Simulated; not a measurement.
The relaxed structure here is a generated cell of NiCl2: the first start was made by a random draw of sites in a space group, and the end was not matched to a known phase here, so it may be hypothetical.

One starting cell of NiCl2 (a randomly generated symmetric cell of NiCl2 (space group No. 191)) was relaxed twice with the program (plane waves, PAW, scalar-relativistic): with PBEsol at 420 eV and with PBE at 420 eV. The PBEsol result:

```yaml
crystal:
  lattice:
    - [3.79664, 0.00000, 0.00000]
    - [-1.89832, 3.28799, 0.00000]
    - [0.00000, 0.00000, 11.12101]
  atoms:
    - { symbol: Cl, position: [0.00000, 0.00000, 0.90980] }
    - { symbol: Cl, position: [0.00000, 0.00000, 0.09020] }
    - { symbol: Cl, position: [0.00000, 0.00000, 0.63829] }
    - { symbol: Cl, position: [0.00000, 0.00000, 0.36171] }
    - { symbol: Ni, position: [0.33333, 0.66667, 0.50000] }
    - { symbol: Ni, position: [0.66667, 0.33333, 0.50000] }
```

```
quantity                                 PBEsol     PBE
--------------------------------  -------------  ------
space group                              P6/mmm  P6/mmm
volume (Å³/atom)                          23.14     ___
a (Å)                                     3.797     ___
c (Å)                                    11.121     ___
gap (eV, no spin-orbit coupling)           0.00     ___
spin order                        ferromagnetic     ___
net moment (μB/atom)                       0.33     ___
```

Problem. Fill in the PBE column.

Solution. 
- volume (Å³/atom), PBE: 25.83
- a (Å), PBE: 3.880
- c (Å), PBE: 11.886
- gap (eV, no spin-orbit coupling), PBE: 0.00
- spin order, PBE: ferromagnetic
- net moment (μB/atom), PBE: 0.33

Both levels end in the same structure; PBE's volume is 11.6 % larger; so large a difference can point to a flat energy valley, in which neither volume is well fixed. Neither column is exact.

Spin states reached: ferromagnetic; spin orders were not searched systematically. No Hubbard U is applied. A magnetic insulating state can be missed without it.

The run could not lose the symmetry of its start, so the end can be a saddle point.

The program is an electronic-structure code.
